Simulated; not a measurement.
# Li started on an In site and an O vacancy, 2.21 Å apart on the ideal sites in bixbyite In2O3, 79 atoms, charge 0

Method: unnamed code, DFT, HSE06, PAW, plane waves.

Input:

```yaml
crystal:
  lattice:
    - [10.161438, 0.000000, 0.000000]
    - [0.000000, 10.161438, 0.000000]
    - [0.000000, 0.000000, 10.161438]
  atoms:
    - { symbol: In, position: [0.252260, 0.254960, 0.249394] }
    - { symbol: In, position: [0.468172, 0.998691, 0.249708] }
    - { symbol: In, position: [0.034214, 0.998937, 0.751779] }
    - { symbol: In, position: [0.253462, 0.465997, 0.004330] }
    - { symbol: In, position: [0.751215, 0.030498, 0.998456] }
    - { symbol: In, position: [0.998750, 0.248900, 0.467985] }
    - { symbol: In, position: [0.999544, 0.748621, 0.035872] }
    - { symbol: In, position: [0.032942, 0.500466, 0.250644] }
    - { symbol: In, position: [0.248525, 0.033358, 0.499856] }
    - { symbol: In, position: [0.501953, 0.255511, 0.039524] }
    - { symbol: In, position: [0.744968, 0.530872, 0.005747] }
    - { symbol: In, position: [0.251097, 0.965502, 0.002543] }
    - { symbol: In, position: [0.490297, 0.243063, 0.546534] }
    - { symbol: In, position: [0.533867, 0.996675, 0.751818] }
    - { symbol: In, position: [0.967956, 0.994667, 0.251964] }
    - { symbol: In, position: [0.763706, 0.246906, 0.234972] }
    - { symbol: In, position: [0.759816, 0.479066, 0.502466] }
    - { symbol: In, position: [0.250692, 0.536176, 0.496762] }
    - { symbol: In, position: [0.001793, 0.752611, 0.535079] }
    - { symbol: In, position: [0.000789, 0.250589, 0.964728] }
    - { symbol: In, position: [0.252102, 0.748249, 0.251173] }
    - { symbol: In, position: [0.500587, 0.742289, 0.462602] }
    - { symbol: In, position: [0.247898, 0.250223, 0.753918] }
    - { symbol: In, position: [0.464652, 0.500377, 0.747394] }
    - { symbol: In, position: [0.749970, 0.750358, 0.751973] }
    - { symbol: In, position: [0.250247, 0.749058, 0.751740] }
    - { symbol: In, position: [0.745464, 0.742294, 0.249682] }
    - { symbol: In, position: [0.750108, 0.249927, 0.748245] }
    - { symbol: In, position: [0.968328, 0.503012, 0.755620] }
    - { symbol: In, position: [0.747800, 0.963155, 0.498412] }
    - { symbol: In, position: [0.500054, 0.747077, 0.967197] }
    - { symbol: O, position: [0.401364, 0.164462, 0.381721] }
    - { symbol: O, position: [0.109159, 0.154606, 0.619345] }
    - { symbol: O, position: [0.381076, 0.391054, 0.153731] }
    - { symbol: O, position: [0.379157, 0.611853, 0.345724] }
    - { symbol: O, position: [0.622028, 0.108368, 0.155869] }
    - { symbol: O, position: [0.149123, 0.382610, 0.391536] }
    - { symbol: O, position: [0.341198, 0.381016, 0.611062] }
    - { symbol: O, position: [0.153784, 0.617744, 0.110323] }
    - { symbol: O, position: [0.104825, 0.345493, 0.120381] }
    - { symbol: O, position: [0.120017, 0.111302, 0.346455] }
    - { symbol: O, position: [0.347585, 0.117226, 0.113334] }
    - { symbol: O, position: [0.611493, 0.655706, 0.112668] }
    - { symbol: O, position: [0.390375, 0.845542, 0.118310] }
    - { symbol: O, position: [0.845126, 0.879561, 0.111555] }
    - { symbol: O, position: [0.656770, 0.377823, 0.120500] }
    - { symbol: O, position: [0.881923, 0.110730, 0.843940] }
    - { symbol: O, position: [0.652461, 0.117775, 0.608563] }
    - { symbol: O, position: [0.843014, 0.118883, 0.387610] }
    - { symbol: O, position: [0.377689, 0.105281, 0.658489] }
    - { symbol: O, position: [0.890385, 0.349221, 0.619550] }
    - { symbol: O, position: [0.898177, 0.146596, 0.114006] }
    - { symbol: O, position: [0.872460, 0.387340, 0.348235] }
    - { symbol: O, position: [0.882362, 0.607033, 0.156469] }
    - { symbol: O, position: [0.109847, 0.845351, 0.883734] }
    - { symbol: O, position: [0.119294, 0.609760, 0.655244] }
    - { symbol: O, position: [0.118810, 0.390973, 0.849264] }
    - { symbol: O, position: [0.105763, 0.654993, 0.382345] }
    - { symbol: O, position: [0.617340, 0.885387, 0.345143] }
    - { symbol: O, position: [0.119234, 0.888327, 0.156383] }
    - { symbol: O, position: [0.346885, 0.887532, 0.390293] }
    - { symbol: O, position: [0.154876, 0.882384, 0.611656] }
    - { symbol: O, position: [0.345801, 0.616858, 0.890402] }
    - { symbol: O, position: [0.394275, 0.344641, 0.878895] }
    - { symbol: O, position: [0.610432, 0.155404, 0.882037] }
    - { symbol: O, position: [0.154870, 0.117256, 0.892009] }
    - { symbol: O, position: [0.887939, 0.653885, 0.885736] }
    - { symbol: O, position: [0.881180, 0.892235, 0.654844] }
    - { symbol: O, position: [0.654216, 0.880924, 0.889431] }
    - { symbol: O, position: [0.609200, 0.843946, 0.617195] }
    - { symbol: O, position: [0.389965, 0.654112, 0.619040] }
    - { symbol: O, position: [0.888051, 0.844297, 0.382993] }
    - { symbol: O, position: [0.619187, 0.603767, 0.840228] }
    - { symbol: O, position: [0.615545, 0.388684, 0.629988] }
    - { symbol: O, position: [0.382377, 0.888500, 0.847280] }
    - { symbol: O, position: [0.850941, 0.622569, 0.615435] }
    - { symbol: O, position: [0.653117, 0.609118, 0.390856] }
    - { symbol: O, position: [0.842612, 0.381791, 0.889943] }
    - { symbol: Li, position: [0.513384, 0.524912, 0.228411] }
  symmetry: { detect: false }
kpoints:
  mp_grid: { grid: [1, 1, 1], shift: [0.25, 0.25, 0.25] }
hamiltonian:
  xc: hse06
scf:
  occupations: { method: fermi_dirac, width: 0.01 }
output:
  forces: true
  eigenvalues: true
  populations: true
  eigenstates: { kpoints: [[0.25, 0.25, 0.25]], e_range: [-6.0, 6.0], localisation: true }
```

Command:

```sh
dft run in.yaml --threads 4 --pin off --max-ram 61750MiB --runs-dir r --events-out ev --progress --plain --backend cuda --devices 0, --max-vram 37GiB
```

The program printed, less machine lines and repeats, with […] for rows cut from tables:

```
Pseudopotentials: kind: paw
Functional definition: HSE06
  parameter a = 0.25
  parameter omega = 0.11/bohr
  exchange = pbe_x - a*pbe_x_sr(omega) + a*exact_x_sr(omega)
  correlation = pbe_c
Crystal: 79 atoms, lattice volume = 1049.217 Å³
Basis set: ecut = 420 eV, 20377 PW (Γ), exchange–correlation on 144×144×144 points (8 copies of the dense FFT grid, shifted against one another)
Bands: 423, of which v1, the nominal top of the filled ones, is band 344 counted from 1 (343 counted from 0)
Symmetry: 1 space group operations
k-points: 1
Non-local potential: In, projectors of the file, l = 0: 2, l = 1: 2, l = 2: 2, l = 3: 2
Non-local potential: O, projectors of the file, l = 0: 2, l = 1: 2, l = 2: 1
Non-local potential: Li, projectors of the file, l = 0: 3, l = 1: 2, l = 2: 1
PAW form: soft (Blöchl's): semilocal exchange-correlation on the pseudo side does not see the compensation charge
PAW frozen core: In, regenerated for the run's functional, and the local potential with it (the file was generated under x = pbe(κ = 0.804, μ = 0.2195149727645171), c = pbe(β = 0.06672455060314922))
PAW frozen core: O, regenerated for the run's functional, and the local potential with it (the file was generated under x = pbe(κ = 0.804, μ = 0.2195149727645171), c = pbe(β = 0.06672455060314922))
PAW one-centre angular grid: In, 590 points (default); XC on 64 Gauss nodes
PAW one-centre angular grid: O, 110 points (default); XC on 96 Gauss nodes
PAW one-centre angular grid: Li, 110 points (default); XC on 96 Gauss nodes
Initial density: superposition of atomic densities (neutral atoms: chi_scale 0, normalization atom), corrected by the library's trained network
Initial wavefunctions: pseudopotential atomic-orbital guess
Functional: x = pbe(κ = 0.804, μ = 0.2195149727645171), c = pbe(β = 0.06672455060314922), warm-up for x = pbe(κ = 0.804, μ = 0.2195149727645171) + 0.25 (exact − pbe) at short range (hse, ω = 0.20786987370883472 Å⁻¹), c = pbe(β = 0.06672455060314922); HSE06 as pw.x's `hse` composes it (authors' and Libxc's form: `xc: wpbeh`)
SCF iter   1: F=—  HF=-200412.536475 eV  |F-HF|=—  |Δ(HF+E_count)|=         —  Δρ=2.21e-3  dr2=5.93e-2  ethr=1.77e-3  ⟨swp⟩=16.0  Hψ=2085  notcnv=0
preconditioner: auto → none  [insulator: Δε(μ)=1.925 eV  Ē_g=16.027 eV  σ=0.010 eV  W_gap=1.00  n_scr=256 (ndim 8)  ℏωp=30.0 eV  f_vac=0.059  D(μ)=0.00/eV (n_scr^D=0)]
SCF iter   2: F=—  HF=-200412.596544 eV  |F-HF|=—  |Δ(HF+E_count)|=   6.01e-2  Δρ=1.97e-3  dr2=5.03e-2  ethr=8.62e-6  ⟨swp⟩=11.0  Hψ=1727  notcnv=0  defer=13
iter 3 solved again at ethr=6.52e-7 eV; its pass at ethr=7.32e-6 eV (dr2=4.48e-3 eV) is discarded
SCF iter   3: F=—  HF=-200412.588513 eV  |F-HF|=—  |Δ(HF+E_count)|=   8.03e-3  Δρ=7.81e-4  dr2=4.57e-3  ethr=6.52e-7  ⟨swp⟩=6.0  Hψ=2162  notcnv=0  defer=22
SCF iter   4: F=—  HF=-200412.590111 eV  |F-HF|=—  |Δ(HF+E_count)|=   1.60e-3  Δρ=3.10e-4  dr2=7.37e-4  ethr=6.52e-7  ⟨swp⟩=7.0  Hψ=1039  notcnv=0  defer=8
SCF iter   5: F=-200412.590578 eV  HF=-200412.590672 eV  |F-HF|=9.38e-5  |Δ(HF+E_count)|=   5.61e-4  Δρ=1.62e-4  dr2=2.63e-4  ethr=1.07e-7  ⟨swp⟩=7.0  Hψ=1004  notcnv=0  defer=8
SCF 1 stopped early in 5 iterations: F = -200412.590578 eV  dr2 = 2.63e-4
  greatest PAW one-centre occupation: 1.000 electrons in one spin orbital (limit 2), on the Li atom at site 78 (counted from 0), in its partial waves of l = 0
Initial density: handed on by an earlier stage of this run
Initial wavefunctions: those handed on with the density
Functional: x = pbe(κ = 0.804, μ = 0.2195149727645171) + 0.25 (exact − pbe) at short range (hse, ω = 0.20786987370883472 Å⁻¹), c = pbe(β = 0.06672455060314922); HSE06 as pw.x's `hse` composes it (authors' and Libxc's form: `xc: wpbeh`)
Exchange kernel: α = 0.2500, screened, ω = 0.2079 Å⁻¹, Wigner–Seitz truncation, v(0) = 913.4893 eV·Å³, q-mesh 1×1×1, nearest image of the exchange supercell L = 10.16 Å, pair-density grid 50×50×50, without the augmentation charges, whose exchange is taken in its separable form (sized by the pseudopotential files, 72×72×72 at the most)
Frozen-core exchange: fock
SCF iter   1: F=—  HF=-200525.100613 eV  |F-HF|=—  |Δ(HF+E_count)|=         —  Δρ=1.03e-2  dr2=9.59e-1  ethr=3.83e-7  ⟨swp⟩=20.0  Hψ=2561  notcnv=1
preconditioner: auto → none  [insulator: Δε(μ)=3.311 eV  Ē_g=18.516 eV  σ=0.010 eV  W_gap=1.00  n_scr=256 (ndim 8)  ℏωp=30.0 eV  f_vac=0.059  D(μ)=0.00/eV (n_scr^D=0)]
SCF iter   2: F=—  HF=-200524.871799 eV  |F-HF|=—  |Δ(HF+E_count)|=   2.29e-1  Δρ=6.17e-3  dr2=2.01e-1  ethr=3.83e-7  ⟨swp⟩=7.0  Hψ=2006  notcnv=0
SCF iter   3: F=—  HF=-200525.203218 eV  |F-HF|=—  |Δ(HF+E_count)|=   3.31e-1  Δρ=3.15e-3  dr2=9.87e-2  ethr=3.83e-7  ⟨swp⟩=8.0  Hψ=1925  notcnv=0
SCF iter   4: F=—  HF=-200525.176686 eV  |F-HF|=—  |Δ(HF+E_count)|=   2.65e-2  Δρ=5.81e-4  dr2=5.96e-3  ethr=3.83e-7  ⟨swp⟩=6.0  Hψ=1548  notcnv=0
SCF iter   5: F=—  HF=-200525.186681 eV  |F-HF|=—  |Δ(HF+E_count)|=   9.99e-3  Δρ=7.76e-4  dr2=7.06e-3  ethr=3.83e-7  ⟨swp⟩=7.0  Hψ=1368  notcnv=0  defer=10
SCF iter   6: F=—  HF=-200525.185227 eV  |F-HF|=—  |Δ(HF+E_count)|=   1.45e-3  Δρ=3.47e-4  dr2=1.77e-3  ethr=3.83e-7  ⟨swp⟩=7.0  Hψ=1298  notcnv=0
SCF iter   7: F=-200525.184853 eV  HF=-200525.184872 eV  |F-HF|=1.85e-5  |Δ(HF+E_count)|=   3.55e-4  Δρ=5.87e-5  dr2=4.47e-5  ethr=2.07e-7  ⟨swp⟩=4.0  Hψ=827  notcnv=0
SCF 2 stopped early in 7 iterations: F = -200525.184853 eV  dr2 = 4.47e-5
  Residual-converged pass: ⟨swp⟩=4.0  Hψ=1418  notcnv=0  max |occ|·‖R‖ = 5.4e-6 eV (tolerance 6.7e-6 eV)  dr2=4.07e-5  dr2_onsite=4.03e-6  max |Δocc| = 0.0e0
  greatest PAW one-centre occupation: 0.999 electrons in one spin orbital (limit 2), on the Li atom at site 78 (counted from 0), in its partial waves of l = 0
hybrid outer 1: dexx = +3.900e-1 eV, tail = 6.58e-4 eV
SCF iter   1: F=—  HF=-200525.172428 eV  |F-HF|=—  |Δ(HF+E_count)|=         —  Δρ=9.83e-5  dr2=8.24e-5  ethr=4.78e-7  ⟨swp⟩=19.0  Hψ=990  notcnv=0
preconditioner: auto → none  [insulator: Δε(μ)=3.238 eV  Ē_g=18.517 eV  σ=0.010 eV  W_gap=1.00  n_scr=256 (ndim 8)  ℏωp=30.0 eV  f_vac=0.067  D(μ)=0.00/eV (n_scr^D=0)]
SCF iter   2: F=—  HF=-200525.172431 eV  |F-HF|=—  |Δ(HF+E_count)|=   3.18e-6  Δρ=2.19e-5  dr2=3.60e-6  ethr=1.07e-8  ⟨swp⟩=4.0  Hψ=1176  notcnv=0
SCF iter   3: F=—  HF=-200525.172441 eV  |F-HF|=—  |Δ(HF+E_count)|=   1.06e-5  Δρ=1.76e-5  dr2=2.72e-6  ethr=3.05e-10  ⟨swp⟩=12.0  Hψ=1539  notcnv=0  defer=1
SCF iter   4: F=—  HF=-200525.172441 eV  |F-HF|=—  |Δ(HF+E_count)|=   3.61e-7  Δρ=4.80e-6  dr2=1.34e-7  ethr=3.05e-10  ⟨swp⟩=6.0  Hψ=895  notcnv=0  defer=1
SCF iter   5: F=—  HF=-200525.172441 eV  |F-HF|=—  |Δ(HF+E_count)|=   2.56e-7  Δρ=3.63e-6  dr2=1.02e-7  ethr=1.65e-11  ⟨swp⟩=8.0  Hψ=1376  notcnv=0  defer=10
SCF iter   6: F=-200525.172441 eV  HF=-200525.172441 eV  |F-HF|=4.07e-10  |Δ(HF+E_count)|=    0.00e0  Δρ=5.81e-7  dr2=3.54e-9  ethr=1.42e-11  ⟨swp⟩=5.0  Hψ=914  notcnv=0  defer=7
SCF 3 converged in 6 iterations: F = -200525.172441 eV  dr2 = 3.54e-9
  Residual-converged pass: ⟨swp⟩=3.0  Hψ=840  notcnv=0  max |occ|·‖R‖ = 1.6e-6 eV (tolerance 2.8e-6 eV)  dr2=3.73e-9  dr2_onsite=2.40e-10  max |Δocc| = 0.0e0
hybrid outer 2: dexx = +1.077e-5 eV, tail = 7.15e-8 eV, Δε = 2.70e-3 eV (about 3.64e-5 eV left of the loop's levels), ΔF = 5.43e-3 eV/Å (tail 7.08e-4)
NSCF: frozen V_eff on 1 k-points
hybrid SCF converged: 2 outer / 13 inner (+5 warm-up), last move |dexx| = 1.08e-5 eV, tail = 7.15e-8 eV
Stability not checked: this state was not tested for a lower state beside it, because the functional holds exact exchange (a hybrid, or Hartree-Fock), whose exchange loop this test does not read (fock_operator; see scf.lower_state_search)
Free energy (F): -200525.172441 eV
Harris-Foulkes:  -200525.172441 eV  (|F-HF|=4.07e-10)
Internal energy: -200525.172441 eV  (E = F + TS)
E sigma→0 (E₀):  -200525.172441 eV
Fermi energy:    8.969490 eV
--- Per-component energies (eV) ---
  E_band       = -1606.561685
  E_kinetic    = 15919.384398
  E_local      = -49777.291188  (includes V_loc(G=0)·N_el)
  E_nonlocal   = 13698.259966
  E_hartree    = 19414.708987
  E_xc         = -8044.486840
  E_vxc        = -5943.836986  (∫ρ·V_xc dr)
  E_exx        = -1936.456167  (= α·E_x^exact, valence–valence)
  E_paw        = -136729.406668  (= ΣΔE_a)
  E_vpaw       = -10459.689936  (= ΣTr[D̂ρ^β])
  E_aug_tail   = 0.113131  (compensation charges beyond the density's cutoff)
  E_ewald      = -53084.593128
  E_core_change = 14.595074  (= ΣΔE_core)
  E_smearing   = -0.000000  (= −TS)
  E_closure    = -0.000007  (closes the sum)
  Σ components = -200525.172441   (vs F -200525.172441, Δ=0.00e0)
--- Forces (eV/Å), atoms counted from 1 ---
  atom   1  In     0.04267390     0.06014223    -0.03661464
  atom   2  In     0.00646302    -0.04443975    -0.02526694
  atom   3  In    -0.01446776    -0.00946938     0.00894452
  atom   4  In     0.05781281     0.03821501     0.06307578
  atom   5  In    -0.01850018    -0.03636219     0.01457731
  atom   6  In     0.03866225     0.01840538     0.01014593
  atom   7  In    -0.01263492    -0.01965438     0.00902147
  atom   8  In     0.03091255     0.03678071    -0.03494958
  atom   9  In    -0.01884200    -0.06681699     0.00606046
  atom  10  In    -0.02266240     0.07371329     0.05777705
  atom  11  In    -0.06009307     0.04335113     0.08734251
  atom  12  In     0.01777514    -0.00399684     0.02189930
  atom  13  In    -0.11113038    -0.04814680     0.10593604
  atom  14  In    -0.00628472    -0.04543415     0.02455090
  atom  15  In     0.00098603    -0.03163151    -0.03849078
  atom  16  In     0.05062656    -0.02751706    -0.12896150
  atom  17  In     0.01217041     0.12889201     0.01803261
  atom  18  In     0.05151763    -0.00537521    -0.04970673
  atom  19  In    -0.00182708    -0.01325057    -0.01671996
  atom  20  In     0.02455955    -0.00412230     0.01617876
  atom  21  In     0.07145698    -0.06314455    -0.00971385
  atom  22  In    -0.00022837    -0.08558100    -0.06325649
  atom  23  In    -0.00274879     0.02099393     0.02545952
  atom  24  In    -0.03371642     0.06073530     0.03379757
  atom  25  In    -0.01474781    -0.01596534     0.01432972
  atom  26  In     0.02321037    -0.01580983     0.00122911
  atom  27  In    -0.07718515    -0.07092050    -0.03689686
  atom  28  In     0.04603960    -0.03255467     0.04748465
  atom  29  In     0.00113361     0.01656961     0.00713296
  atom  30  In    -0.01502392    -0.04399805    -0.01430909
  atom  31  In     0.01260621    -0.04492498     0.08572322
  atom  32  O      0.07318375     0.05539619     0.11735266
  atom  33  O     -0.00084606    -0.01542474    -0.02970489
  atom  34  O     -0.13281171    -0.14204935    -0.12870046
  atom  35  O     -0.13979583     0.14922536     0.13451870
  atom  36  O      0.01957524     0.01703954    -0.00290671
  atom  37  O     -0.04695078     0.00553200    -0.01338901
  atom  38  O      0.06230787    -0.03150325     0.02422329
  atom  39  O     -0.02736757    -0.01808133    -0.00082309
  atom  40  O     -0.00817495     0.01170286    -0.01442195
  atom  41  O     -0.00629523    -0.01410279     0.05514320
  atom  42  O      0.00497606    -0.03386194     0.00792895
  atom  43  O      0.08036884     0.10273216    -0.14465958
  atom  44  O     -0.02282085     0.04024095    -0.02735349
  atom  45  O      0.04073113     0.04119322    -0.01585307
  atom  46  O      0.10639715    -0.14854994    -0.04297551
  atom  47  O      0.01919357     0.00985577     0.01081528
  atom  48  O     -0.03962253     0.03240752     0.00492530
  atom  49  O      0.01275222     0.02113919    -0.01018765
  atom  50  O      0.05575266     0.06009318    -0.07622597
  atom  51  O     -0.01637013    -0.00703556    -0.02424637
  atom  52  O     -0.06673282     0.04152574     0.01432994
  atom  53  O     -0.06803161    -0.04571430     0.04370237
  atom  54  O      0.05207680    -0.01106248     0.00740574
  atom  55  O      0.00205133     0.02109973     0.00245368
  atom  56  O     -0.02399201     0.02051019     0.00666061
  atom  57  O     -0.03208676    -0.02955029     0.00527212
  atom  58  O     -0.01117017    -0.01490956     0.03853814
  atom  59  O     -0.01154759     0.02984465     0.02859022
  atom  60  O     -0.03417975     0.00852644    -0.00479379
  atom  61  O     -0.02638630     0.08220353     0.00362697
  atom  62  O     -0.03372916     0.02747067    -0.01496494
  atom  63  O      0.00920092    -0.00958414    -0.01456313
  atom  64  O     -0.01115434     0.00940951    -0.02150335
  atom  65  O      0.03096358    -0.01169897    -0.02130680
  atom  66  O     -0.02211429     0.00441555    -0.03057165
  atom  67  O      0.03090237    -0.01133855    -0.00943559
  atom  68  O      0.03599476     0.00002130    -0.01112083
  atom  69  O      0.00139563     0.04276546    -0.02681693
  atom  70  O      0.02982112     0.03936348    -0.00000374
  atom  71  O     -0.01516341    -0.03633455     0.01121223
  atom  72  O      0.02160525     0.04626905     0.04187573
  atom  73  O     -0.04507948    -0.00675685    -0.03368894
  atom  74  O     -0.02883237    -0.07892751    -0.11117311
  atom  75  O      0.02161691     0.00211741    -0.00121188
  atom  76  O     -0.00931262    -0.04763803    -0.03642947
  atom  77  O      0.11845792    -0.00094175     0.14047318
  atom  78  O      0.01492009    -0.01488293    -0.01924116
  atom  79  Li    -0.04220410     0.03913677    -0.01456978
  max |Σ_I F_I| component: 2.89e-5 eV/Å
--- Band table (eV) ---
  k-point 0: bands = ["-37.5307", "-12.1084", "-11.9368", "-11.9016", "-11.7821", "-11.7650", "-11.7179", "-11.6688", "-11.6245", "-11.5715", "-11.5422", "-11.5101", "-11.4665", "-11.4437", "-11.4272", "-11.4062", "-11.3936", "-11.3709", "-11.3392", "-11.3207", "-11.2982", "-11.2858", "-11.2648", "-11.2378", "-11.2194", "-11.1968", "-11.1783", "-11.1544", "-11.1233", "-11.1112", "-11.0931", "-11.0 …
--- Löwdin populations: 79 sites ---
  site symbol       q [e]
     0     In     11.7404
     1     In     11.7342
     2     In     11.7363
     3     In     11.7416
     4     In     11.7321
     5     In     11.7372
     6     In     11.7357
     7     In     11.7374
     8     In     11.7352
     9     In     11.7487
    10     In     11.7420
    11     In     11.7304
    12     In     11.7485
    13     In     11.7327
    14     In     11.7330
    15     In     11.7535
    16     In     11.7523
    17     In     11.7364
    18     In     11.7368
    19     In     11.7341
    20     In     11.7432
    21     In     11.7442
    22     In     11.7337
    23     In     11.7377
    24     In     11.7329
    25     In     11.7329
    26     In     11.7383
    27     In     11.7375
    28     In     11.7313
    29     In     11.7363
    30     In     11.7367
    31      O      6.7917
    32      O      6.7965
    33      O      6.8535
    34      O      6.8556
    35      O      6.7941
    36      O      6.7925
    37      O      6.7952
    38      O      6.7991
    39      O      6.8014
    40      O      6.7915
    41      O      6.7952
    42      O      6.8547
    43      O      6.7986
    44      O      6.7970
    45      O      6.8207
    46      O      6.7962
    47      O      6.7921
    48      O      6.7901
    49      O      6.7984
    50      O      6.7947
    51      O      6.7993
    52      O      6.7817
    53      O      6.7953
    54      O      6.7964
    55      O      6.7988
    56      O      6.7945
    57      O      6.7988
    58      O      6.7941
    59      O      6.7956
    60      O      6.7963
    61      O      6.7973
    62      O      6.7981
    63      O      6.7978
    64      O      6.7930
    65      O      6.7964
    66      O      6.7967
    67      O      6.7986
    68      O      6.7939
    69      O      6.7963
    70      O      6.7975
    71      O      6.7936
    72      O      6.7990
    73      O      6.7759
    74      O      6.7959
    75      O      6.8014
    76      O      6.8295
    77      O      6.7925
    78     Li      2.1953
  spilling = 0.003356 (of n_electrons = 688.000000)
```

Absolute energies hang on the potentials; compare differences alone.

The atoms are those of an earlier PBEsol relaxation. One k point and one spin start were run, so the state needn't be the lowest, and an added charge can sit in a band of the host.

Time: 50 s of wall time on one NVIDIA H100 with 4 processor threads, on a host shared with other runs; peak host memory 3.3 GiB.
